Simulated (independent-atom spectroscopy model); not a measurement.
Model calculation of the refractive index n = 1 − δ + i β from Henke atomic scattering factors, independent atoms; the tables cover 30 eV to 30 keV.

The intended calculation: SrEu₄O₅, density 7.845 g/cm³, photon energy 2984.3 eV.

Question: The run returned δ = 1.475e-01 and β = 3.089e-02. What was wrong with the input?

Answer: The density was typed in kg/m³, 1000 times too large, and δ and β scale with it. The sound input gives δ = 1.475e-04 and β = 3.089e-05. The typed input was:

```yaml
formula: SrEu4O5
density: 7845   # g/cm3
photon_energy: 2984.3   # eV
```
